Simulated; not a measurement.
KNbO$_{3}$ (cubic perovskite)

```yaml
crystal:
  lattice:
    - [3.99619, 0.00000, 0.00000]
    - [0.00000, 3.99619, 0.00000]
    - [0.00000, 0.00000, 3.99619]
  atoms:
    - { symbol: K, position: [0.00000, 0.00000, 0.00000] }
    - { symbol: Nb, position: [0.50000, 0.50000, 0.50000] }
    - { symbol: O, position: [0.00000, 0.50000, 0.50000] }
    - { symbol: O, position: [0.50000, 0.50000, 0.00000] }
    - { symbol: O, position: [0.50000, 0.00000, 0.50000] }
```

Scan: atom 5 (O, nearest neighbour Nb at 1.998 Å; its periodic images, 4.0 Å or more away, move with it) is displaced along Cartesian x, direction (1.000, 0.000, 0.000) in Cartesian axes, by s. The other atoms stay.

Computed with r2SCAN (plane waves to 500 eV, PAW, scalar-relativistic). k mesh 7×7×7 (Γ-centred), Fermi-Dirac smearing 0.05 eV. Energies are smeared free energies. KNbO3 is run without spin polarisation. KNbO3 was relaxed with its symmetry unable to fall. This is a high-temperature form of KNbO3. The zero of ΔE is the undisplaced structure.

```tsv
s (Å)	ΔE (meV/cell)
-0.600	withheld
-0.480	631
-0.360	340
-0.240	144
-0.120	34
0.000	0
0.120	34
0.240	144
0.360	340
0.480	631
0.600	withheld
```

Fit an even polynomial form (powers 2, 4) to the given rows and predict ΔE at s = 0.600.

Least squares on the 9 given rows: ΔE = (2450)·s² + (1261)·s⁴, in meV/cell with s in Å; root-mean-square residual 1.1 meV/cell. At 0.600 the fit gives 1045 meV/cell; the calculation gives 1025 meV/cell, so the extrapolation is off by 20 (+2.0 %). The quadratic term alone would give 882 meV/cell.

(A displaced cell: forces are minus the slopes of the energy, force constants its curvatures, and phonons follow from these.)
